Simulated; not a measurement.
Mn$_{3}$PdN:
```
CELL_PARAMETERS angstrom
      3.99397     0.00000     0.00000
      0.00000     3.99397     0.00000
      0.00000     0.00000     3.99397
ATOMIC_POSITIONS crystal
  Pd 0.00000 0.00000 0.00000
  Mn 0.00000 0.50000 0.50000
  Mn 0.50000 0.00000 0.50000
  Mn 0.50000 0.50000 0.00000
  N  0.50000 0.50000 0.50000
```
The run is spin-polarised; directions of the spins, atom by atom: ↑ ↑ ↑ ↑ 0.

Relaxed with r²SCAN. Special points in fractions of this cell's reciprocal vectors: Γ (0.000, 0.000, 0.000); X (0.000, 0.500, 0.000); M (0.500, 0.500, 0.000); R (0.500, 0.500, 0.500).

**Question.** List the band energies nearest the Fermi level at these points for r²SCAN in a plane-wave PAW code.

**Answer.** In eV from the Fermi level; about four levels below and three above (degenerate sets whole), none deeper than 8.9 eV; points with the same levels are listed once.

```
k                            below                above
---  -----------------------------  -------------------
Γ ↑  -1.30 -1.30 -0.85 -0.85 -0.85  1.44 4.82 4.82 4.82
X ↑        -1.66 -1.24 -1.24 -0.86  1.67 3.12 6.26 6.26
M ↑        -0.91 -0.77 -0.77 -0.46       0.62 4.51 4.51
R ↑  -1.11 -1.11 -0.32 -0.32 -0.32       1.41 1.41 1.41
Γ ↓  -3.99 -3.99 -3.20 -3.20 -3.20       0.52 0.52 0.52
X ↓  -2.26 -2.26 -1.67 -0.19 -0.19       0.12 1.78 2.00
M ↓        -2.00 -1.53 -1.53 -0.01  1.48 1.48 1.76 1.76
R ↓  -2.20 -2.20 -0.41 -0.41 -0.41       1.70 1.70 1.70
```

Space group Pm-3m (anti-perovskite). The workflow started from an entry of the Crystallography Open Database (COD). Whether it is the stable phase at ambient conditions was not checked. The cell was relaxed with r²SCAN under the symmetry of its start; whether a distortion lowers the energy is not shown. Spin order of the final state: ferromagnetic, not a proven ground state. The program gave a warning on the electronic state, which may not be the lowest. No Hubbard U is applied. Scalar-relativistic: spin–orbit coupling is off unless named, which matters more the heavier the elements.

Potentials: the later of the program's two PAW sets.
